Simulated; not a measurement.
SiO₂ in space group P3_121 (No. 152; Si on 3a, O on 6c) under volume change, the unnamed program at the PBEsol level (PAW), shape and atoms relaxed at each volume.

| V (Å³/atom) | E − E(relaxed) (meV/atom) | P (GPa) | gap on the k-mesh (eV) |
|---|---|---|---|
| 11.672 | 12.7 | 3.91 | 5.98 |
| 12.057 | 5.3 | 2.34 | 5.89 |
| 12.442 | 1.2 | 1.05 | 5.80 |
| 12.826 | 0.0 | 0.00 | 5.73 |
| 13.211 | 1.1 | -0.86 | 5.66 |
| 13.596 | 4.0 | -1.62 | 5.59 |
| 13.981 | 8.3 | -2.09 | 5.49 |

Task: What does a third-order Birch–Murnaghan fit give for V₀, B₀ and B′?

Result: V₀ = 12.82 Å³/atom, B₀ = 31.6 GPa, B′ = 5.8.

Task: Roughly how does the gap respond to pressure, taking its average slope in ln V over the whole volume range and the fitted B₀?

Result: dE_g/d ln V ≈ -2.7 eV on average, so dE_g/dP ≈ −(dE_g/d ln V)/B₀ ≈ 84 meV/GPa (for the gap sampled on this mesh). The slope right at equilibrium is somewhat smaller, as the rows next to it show.

The cell was relaxed with PBEsol under the symmetry of its start.

Potentials: the earlier of the program's two PAW sets. The files were generated under PBE; for other functionals the program regenerates the frozen cores, and for LDA and PBEsol the local potential too.
